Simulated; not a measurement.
The calculation used an electronic-structure code, DFT PBE, scalar-relativistic, plane waves, PAW. All cells share a 420 eV cutoff and Γ-centred k meshes spaced about 0.3 Å⁻¹ or finer (0.25 for metals, 2π included). No spin polarisation.

Energies over the elements count from the elements' standard structures at the same level, with no fitted energy shifts.

These are static total energies at zero pressure. Weakly bound directions are ill-defined at this level, which has no dispersion term (TeRh P4/nmm). These runs have no spin–orbit coupling, which can matter for Te. The reference form of Te is held partly by dispersion forces, which this level lacks.

The competitors are the elements and 7 reference phases of this chemical system (from databases or known types: Te10Rh7, Te16Rh9, Te2Rh, Te2Rh3, Te4Rh3, Te8Rh3, TeRh), relaxed at the same level; other known phases may be missing.

Q: Propose a crystal containing Te and Rh that lies within 0.1 eV/atom of the hull of database phases or under it, and is metallic.

A: TeRh, space group P4/nmm (No. 129), at -0.282 eV/atom against the elements, with no gap on its mesh. Te is surrounded by 4 Rh at 2.61 Å; around Rh lie 4 Te at 2.61 Å and 4 Rh at 2.85 Å.

```cif
data_structure
_symmetry_space_group_name_H-M 'P 1'
_symmetry_Int_Tables_number 1
_cell_length_a 4.0285
_cell_length_b 4.0285
_cell_length_c 6.1005
_cell_angle_alpha 90.000
_cell_angle_beta 90.000
_cell_angle_gamma 90.000
_cell_volume 99.01
loop_
_atom_site_label
_atom_site_type_symbol
_atom_site_fract_x
_atom_site_fract_y
_atom_site_fract_z
_atom_site_occupancy
Te1 Te 0.00000 0.50000 0.72769 1
Te2 Te 0.50000 0.00000 0.27231 1
Rh1 Rh 0.50000 0.50000 0.00000 1
Rh2 Rh 0.00000 0.00000 0.00000 1
```

The lowest competing mixture:

```
 phase    space group             source  share of atoms  ΔE_f (eV/atom)
    Rh              -            element          0.1250         -0.0007
Te4Rh3  C2/m (No. 12)  Materials Project          0.8750          -0.367
```

The lowest database cell of Rh (-0.0007) lies slightly below the reference, hence the non-zero entry.

The candidate lies 39 meV/atom above it. The candidate matches no cell in the subsets of the Crystallography Open Database and the Materials Project at hand. Such a margin is small enough for a metastable phase. Phonons aren't part of this comparison. The part of the Crystallography Open Database at hand lists this formula in another space group (No. 194). It has the anti-litharge type. The answer needn't be unique; the calculation gave this one.
